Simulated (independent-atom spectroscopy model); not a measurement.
Simulated: angle-resolved photoelectron peak ratio of a uniform film on a substrate, with effective attenuation lengths from TPP-2M inelastic mean free paths (nominal band gaps) corrected for elastic scattering by the single-scattering albedo, Dirac-Hartree-Slater cross sections, magic-angle geometry in the dipole approximation. Angles are from the surface normal. Film TiSi₂ (3.93 g/cm³) on Al₂O₃ (3.95 g/cm³), photon energy 5414.7 eV, peaks Ti 1s (film) and Al 1s (substrate).

Attenuation lengths: 0.923 nm for the film peak in the film, 5.86 nm for the substrate peak in the film and 6.94 nm in the substrate.

Task: The model is R = R∞·[1 − exp(−d/(L_f cos θ))]/exp(−d/(L_s cos θ)), with L_f and L_s the lengths of the film and substrate peaks in the film, and R∞ = 0.4033 the ratio of the two bulk signals. How thick is the film?

```tsv
emission angle (°)	film/substrate ratio
0	6.18
10	6.44
20	7.36
30	9.42
40	14.2
45	19.1
50	28.1
55	47.0
```

Result: d = 16 nm. At normal emission 1 − exp(−d/L_f) = 1.00 and exp(−d/L_s) = 0.0653, which gives R ≈ 6.18.
